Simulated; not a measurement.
CuCl:
```
CuCl
1.0
    0.00000     2.67871     2.67871
    2.67871     0.00000     2.67871
    2.67871     2.67871     0.00000
Cu Cl
1 1
Direct
  0.00000   0.00000   0.00000
  0.75000   0.75000   0.75000
```

Relaxed with r²SCAN.

### Question
Give the Bader charges and basin volumes of the independent atoms, plane-wave PAW r²SCAN.

### Answer


```csv
atom,Bader charge (e),Bader volume (Å³)
Cu1,+0.64,14.4
Cl2,-0.64,24.0
```

Space group F-43m (zinc blende). The r²SCAN relaxation kept the symmetry of its start. No spin polarisation was allowed.

Potentials: the earlier of the program's two PAW sets. The files were generated under PBE; for other functionals the program regenerates the frozen cores, and for LDA and PBEsol the local potential too.
